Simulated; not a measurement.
One crystal and one scan (energy against volume) at two levels, PBE (plane waves to 420 eV, PAW, scalar-relativistic) and PBEsol (plane waves to 420 eV, PAW, scalar-relativistic), each from its own relaxed cell and on its own mesh. The cell shown is that of PBE.

SnSe (rock salt)

```
CELL_PARAMETERS angstrom
      0.00000     3.03044     3.03044
      3.03044     0.00000     3.03044
      3.03044     3.03044     0.00000
ATOMIC_POSITIONS crystal
  Sn 0.50000 0.50000 0.50000
  Se 0.00000 0.00000 0.00000
```

This relaxed cell (volume V₀) is scaled evenly in all directions, its shape held. Symmetry pins the atoms to their sites.

The energy includes the smearing's −TS. SnSe was relaxed with its symmetry unable to fall. The relaxation of SnSe began in P3_121 and ended in this group. This is one of several known forms of SnSe; the measured ambient cells at hand have space group No. 62. Percentages come from the unrounded values. Both scans cover V/V₀ from 0.940 to 1.060.

```tsv
quantity	PBE	PBEsol	PBE − PBEsol
Lattice constant a (Å)	6.061	5.950	+0.111 (+1.9 %)
Pressure at the smallest volume (GPa)	3.4	3.9	-0.5 (-13 %)
Energy cost of the largest compression (meV/atom)	17	18	-1
Energy cost of the largest expansion (meV/atom)	14	15	-1
Bulk modulus B₀ (third-order Birch-Murnaghan fit) (GPa)	48.5	55.7	-7.2 (-13 %)
Pressure derivative B₀′ (fit)	4.3	4.3	0.0
Pressure for 5 % compression (fit) (GPa)	2.8	3.2	-0.4 (-13 %)
```

PBE gives the higher value for: lattice constant a. PBE gives the lower value for: pressure at the smallest volume; bulk modulus B₀; pressure for 5 % compression. They agree on: pressure derivative B₀′ (within 1.5 %).

ΔE (meV/atom), each from the relaxed starting cell of its own level:

```csv
V/V₀,PBE,PBEsol
0.940,17,18
0.952,11,11
0.964,6,6
0.976,3,3
0.988,1,1
1.000,0,0
1.012,1,1
1.024,2,3
1.036,5,6
1.048,9,10
1.060,14,15
```

(A scan under strain: stresses follow from slopes of the energy per volume, elastic moduli from its curvatures.)
